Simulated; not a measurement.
Settings and field gradients in Si with Nb replacing Si

Cell: a supercell of Si (diamond type, Fd-3m) built from a COD entry (the entry's cell lengths or inner coordinates differ somewhat from later room-temperature determinations), with all atoms left at the host's positions.

Space group F-43m (No. 216); a = 16.2814 Å.

```csv
site,Wyckoff,site symmetry,x,y,z
Nb,4d,-43m,0.2500,0.7500,0.2500
Si2,48h,..m,0.4167,0.7500,0.4167
Si5,16e,.3m,0.5833,0.5833,0.4167
Si9,16e,.3m,0.9167,0.4167,0.5833
Si15,24g,2.mm,0.7500,0.4167,0.7500
Si28,16e,.3m,0.1667,0.8333,0.1667
Si30,24f,2.mm,0.5000,0.8333,0.5000
Si32,48h,..m,0.5000,0.6667,0.3333
Si41,4b,-43m,0.5000,0.5000,0.5000
Si45,16e,.3m,0.8333,0.3333,0.6667
```

One atom of each set is listed; the run and its k-mesh use a cell of 54 atoms with edges of 11.51, 11.51, 11.51 Å.

Reference run. All values are calculated (DFT, PBE, plane waves and PAW, scalar-relativistic, 420 eV cutoff, Γ-centred 2×2×2 k-points, Fermi–Dirac smearing 0.01 eV, cell charge +1), not measured.

It gives V_zz (10²¹ V/m²) Si28 -3.84 (η 0.00), among others. Each of these runs changes the input as listed (caps on SCF iterations aside):

A. scf.n_extra_bands: not typed → 4
B. total_charge: 1 → 2

Problem. Which of these changes matter for the gradients?

Solution. 

```tsv
run	Si28 V_zz (η)	largest change of a gradient tensor, all atoms	note
A	-3.84 (0.00)	0.00	converged
B	-3.70 (0.00)	0.29	converged; cell charge +2 on a uniform background; odd number of electrons without spin polarisation
```

Run B moves them most, on Si2 (V_zz from 1.33 to 1.51).

On the reference run: The run isn't spin-polarised, and a state with spin may lie lower. The defect repeats with the cell of 54 atoms, so it feels its images: sites between two images don't show the values beside a lone defect, and zeros or small values of η there can come from the images' arrangement. A uniform background compensates the cell's charge. The defect cell has no gap above 0.1 eV on its mesh, so the values can hang on the smearing and the k-mesh. Without spin–orbit coupling (the program notes it for Nb) the gradients can shift by some per cent, and by up to a factor of two, as the program warns. The neighbours have not yet relaxed around the defect (largest force 2.2 eV/Å), so a real crystal will differ.

Timing: 3 timed runs behind this (inputs of 54 atoms) took 54 to 68 s of wall time each, on one thread of Arm Neoverse V2. Launch command: `dft run input.yaml --threads 1 --pin off --max-ram 3072MiB --backend cpu --events-out ev --progress --plain --runs-dir out`. The machines were shared, so the times are rough. The program was a development build.
